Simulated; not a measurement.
A distorted cell of Mg$_{2}$Si (antifluorite type, space group Fm-3m):

```
Mg2Si
1.0
    0.00000     6.36484     6.36484
    3.18242     3.18242     6.36484
    3.18242     3.18242     0.00000
Si Mg
2 4
Direct
  0.00000   0.00000   0.00000
  0.50000   0.00000   0.00000
  0.00000   0.25943   0.24057
  0.50000   0.24057   0.25943
  0.00000   0.75943   0.74057
  0.50000   0.74057   0.75943
```

Calculation: PBE (plane waves to 420 eV, PAW, scalar-relativistic). k mesh 9×9×9 (Γ-centred), Fermi-Dirac smearing 0.05 eV. Stress and pressure are positive under compression. Mg2Si was relaxed with its symmetry unable to fall.

What forces act on the atoms (eV/Å, Cartesian)?


| atom | Fx | Fy | Fz |
|---|---|---|---|
| Si1 | 0.000 | 0.000 | 0.000 |
| Si2 | 0.000 | 0.000 | 0.000 |
| Mg3 | 0.000 | 0.000 | -0.122 |
| Mg4 | 0.000 | 0.000 | 0.122 |
| Mg5 | 0.000 | 0.000 | -0.122 |
| Mg6 | 0.000 | 0.000 | 0.122 |

(A displaced cell: forces are minus the slopes of the energy, force constants its curvatures, and phonons follow from these.)
